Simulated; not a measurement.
A generated cell, in the space group of a known form (sites not compared), of CoSi: P2₁3 (No. 198), cP8; a = 4.386 Å, b = 4.386 Å, c = 4.386 Å, α = 90.00°, β = 90.00°, γ = 90.00°; Co 4a (0.146, 0.146, 0.146); Si 4a (0.843, 0.843, 0.843). Method: PBEsol (plane waves to 420 eV, PAW, scalar-relativistic). Element references, the lowest calculated here: Co (P6₃/mmc, ferromagnetic), Si (Fd-3m).

Problem. Estimate the formation energy of this P2₁3 form of CoSi from the elements that PBEsol returns for this input.

Solution. -0.73 eV/atom.

A lower structure of this composition may exist.

Static energies, no anion corrections, no zero-point energy. Values are rounded to 0.01 eV/atom. Not shown to be the ambient phase of their composition (a lower form may be missing, and a cell relaxed within its start's symmetry can be a saddle point): CoSi (P2₁3). Spin states reached: non-magnetic, ferromagnetic; non-magnetic ones ran without spin or lost their moments; spin orders were not searched systematically.
